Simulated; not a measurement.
# How far is this AlO₃ from the hull?

The calculation used DFT PBE, scalar-relativistic, plane waves, PAW. All cells share a 420 eV cutoff and Γ-centred k meshes spaced about 0.3 Å⁻¹ or finer (0.25 for metals, 2π included). Spin is collinear in cells that carry moments; the others ran without spin or lost their moments.

Formation energies are uncorrected and refer to the elements' standard structures at the same level (O₂ as a molecule).

These are static total energies at zero pressure. Weakly bound directions are ill-defined at this level, which has no dispersion term (AlO3 P2_1/m). The magnetic state reached may not be the lowest.

The competitors are the elements and 4 reference phases of this chemical system (from databases or known types: Al11O18, Al2O, Al2O3, AlO2), relaxed at the same level; some compounds that the part of the Crystallography Open Database at hand lists (AlO) aren't among them, so the margin is a lower bound.

The candidate was reached from: a cell proposed by chemical analogy.

```yaml
crystal:
  lattice:
    - [3.70377, 0.00000, 0.00000]
    - [0.00000, 2.98500, 0.00000]
    - [-1.76095, 0.00000, 7.86721]
  atoms:
    - { symbol: Al, position: [0.29845, 0.25000, 0.60573] }
    - { symbol: Al, position: [0.70155, 0.75000, 0.39427] }
    - { symbol: O, position: [0.37721, 0.75000, 0.75906] }
    - { symbol: O, position: [0.22447, 0.75000, 0.44344] }
    - { symbol: O, position: [0.62279, 0.25000, 0.24094] }
    - { symbol: O, position: [0.77553, 0.25000, 0.55656] }
    - { symbol: O, position: [0.29612, 0.75000, 0.91605] }
    - { symbol: O, position: [0.70388, 0.25000, 0.08395] }
```

**Question.** Where does it stand against these competitors?

**Answer.** Not stable. Its formation energy is -1.508 eV/atom. The lowest competing mixture at this composition is this:

```tsv
phase	space group	source	share of atoms	ΔE_f (eV/atom)
O₂ gas	-	element	0.3750	0.000
Al2O3	R-3c (No. 167)	Materials Project	0.6250	-2.978
```

The mixture lies at -1.861 eV/atom, and the candidate lies at least 0.35 eV/atom above it. The candidate matches no cell in the subsets of the Crystallography Open Database and the Materials Project at hand. Such a cell could exist only far from equilibrium. It holds O–O pairs (shortest 1.36 Å, as in superoxide). It carries parallel moments up to 0.5 μB.
